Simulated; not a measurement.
Here is the system:

TePt:
Space group Pm-3m (No. 221); a = b = c = 3.4423 Å, α = β = γ = 90.00°

```
atom  site  symmetry       x       y       z
----  ----  --------  ------  ------  ------
Pt      1a      m-3m  0.0000  0.0000  0.0000
Te      1b      m-3m  0.5000  0.5000  0.5000
```

This is the PBE-relaxed structure.

**Question.** All from PBE in a plane-wave PAW code, unless another level is named. Estimate the electronic character.

**Answer.** metallic (no gap).

**Question.** What about the formation energy from the elements (no fitted shifts)?

**Answer.** 0.17 eV/atom.

**Question.** Give the density of states at the Fermi level.

**Answer.** 0.42 states/eV per atom (mean over ±0.08 eV).

**Question.** What about the gap with spin–orbit coupling?

**Answer.** none (metallic).

The start of the workflow was typed in or built on a structure type; neither database checked (COD, Materials Project) lists it. COD files the formula under space group No. 166, 194, so this cell is another polymorph or a model. Its standing as an ambient phase is unchecked. The PBE relaxation kept the symmetry of its start; whether a distortion lowers the energy is not shown. No spin polarisation was allowed. Its formation energy is positive at this level, so the cell may be metastable or incomplete. The references are the lowest solids computed at this level, not always the standard phases. Spin–orbit coupling is left out wherever it is not named.

Potentials: the earlier of the program's two PAW sets.
